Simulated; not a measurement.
HfO2:
Space group P4₂/nmc, origin choice 1 (No. 137); a = 3.6043 Å, b = 3.6043 Å, c = 5.2646 Å, α = 90.00°, β = 90.00°, γ = 90.00°

```tsv
atom	site	symmetry	x	y	z
Hf	2a	-4m2	0.0000	0.0000	0.0000
O	4d	2mm.	0.0000	0.5000	0.1933
```

Relaxed at zero pressure with plane-wave PAW PBE.

### Question
The volume is lowered by 3 % and shape and atoms relax at that volume. What pressure results, and how do the axes share the change?

### Answer
5.6 GPa; a -0.7 %, b -0.7 %, c -1.5 %; the energy rises by 6 meV/atom.

### Question
The gap sampled on the k-mesh is 4.68 eV before. And after?

### Answer
4.68 eV.

### Question
Give the new structure.

### Answer

Space group P4₂/nmc, origin choice 1 (No. 137); a = 3.5776 Å, b = 3.5776 Å, c = 5.1830 Å, α = 90.00°, β = 90.00°, γ = 90.00°

```
atom  site  symmetry       x       y       z
----  ----  --------  ------  ------  ------
Hf      2a      -4m2  0.0000  0.0000  0.0000
O       4d      2mm.  0.0000  0.5000  0.2000
```

The phase is kept; no other phase was compared at this pressure.

Space group P4_2/nmc. This is a known high-temperature phase of the composition, computed here at zero temperature; only the starting cell is at zero pressure. Symmetry was held in the PBE relaxation; its stability against distortions is not shown here. The run is not spin-polarised. Scalar-relativistic: spin–orbit coupling is off unless named, which matters more the heavier the elements.

Potentials: the later of the program's two PAW sets.
